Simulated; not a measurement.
Method: DFT PBE, scalar-relativistic, plane waves, PAW. Settings: cutoff 420 eV, Γ-centred meshes spaced at most about 0.3 Å⁻¹, and about 0.25 Å⁻¹ or finer for metals (2π included), Gaussian smearing. No spin polarisation.

These are static total energies at zero pressure.

Question: Order these relaxed structures of AsHF by energy, lowest first, with the energy over the lowest of them.
1.

```
CELL_PARAMETERS angstrom
5.84567 0.00000 0.00000
0.00000 5.84567 0.00000
0.00000 0.00000 2.30598
ATOMIC_POSITIONS crystal
H 0.00000 0.00000 0.00000
As 0.50000 0.50000 0.50000
F 0.00000 0.00000 0.50000
```

2.

```
CELL_PARAMETERS angstrom
3.22102 0.00000 0.00000
-1.61051 2.78949 0.00000
0.00000 0.00000 4.07530
ATOMIC_POSITIONS crystal
H 0.33333 0.66667 0.86857
As 0.00000 0.00000 0.75143
F 0.66667 0.33333 0.38000
```

3.

```
CELL_PARAMETERS angstrom
2.53742 0.00000 0.00000
0.00000 4.04719 0.00000
0.00000 0.00000 4.90776
ATOMIC_POSITIONS crystal
H 0.00000 0.00000 0.00000
As 0.00000 0.50000 0.50000
F 0.00000 0.00000 0.50000
```

4.

```
CELL_PARAMETERS angstrom
4.19895 0.00000 0.00000
0.00000 4.19895 0.00000
0.00000 0.00000 4.79481
ATOMIC_POSITIONS crystal
H 0.00000 0.00000 0.00000
H 0.50000 0.50000 0.00000
As 0.00000 0.50000 0.96635
As 0.50000 0.00000 0.03365
F 0.50000 0.00000 0.65672
F 0.00000 0.50000 0.34328
```

5.

```
CELL_PARAMETERS angstrom
3.07428 0.00000 0.00000
0.00000 3.07428 0.00000
0.00000 0.00000 3.42764
ATOMIC_POSITIONS crystal
H 0.50000 0.50000 0.50000
As 0.50000 0.50000 0.00000
F 0.00000 0.00000 0.50000
```

Answer: 1 (0 meV/atom), 4 (166 meV/atom), 2 (462 meV/atom), 5 (556 meV/atom), 3 (888 meV/atom). Forms: cell 1 P4/mmm; cell 4 P4/nmm; cell 2 P3m1; cell 5 P4/mmm; cell 3 Pmmm. Cell 1 holds As–As chains (shortest 2.31 Å); cell 3 holds As–As chains (shortest 2.54 Å) (bonds between like non-metal atoms; other contacts aren't counted). All come from invented guesses.

No dispersion correction is applied, so the spacing and binding between layers, chains or molecules are poorly described (P4/mmm at 26.3 Å³/atom, P4/nmm, P3m1, P4/mmm at 10.8 Å³/atom, Pmmm), and this can change margins and order among such cells. In P4/mmm at 26.3 Å³/atom, P3m1, P4/mmm at 10.8 Å³/atom, Pmmm an odd number of electrons in the primitive cell allows no gap without spin; a larger cell or a magnetic state could open one. With hydrogen, zero-point motion can shift such differences by 10 meV/atom or more. Cells relaxed within their symmetry can be saddle points. Some types were kept out of the candidates beforehand, so the set may lack a known form.
